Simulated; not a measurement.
Y (hcp (Mg type), P6_3/mmc) is relaxed with the unnamed program at the PBEsol level (PAW). What lattice parameters of the conventional cell result?

a = 3.600 Å, c = 5.579 Å.

The PBEsol relaxation kept the symmetry of its start. No spin polarisation was allowed. Axis ratios of metals converge slowly with the k-mesh, so a and c are less sure than the volume.

Potentials: the earlier of the program's two PAW sets. The files were generated under PBE; for other functionals the program regenerates the frozen cores, and for LDA and PBEsol the local potential too.
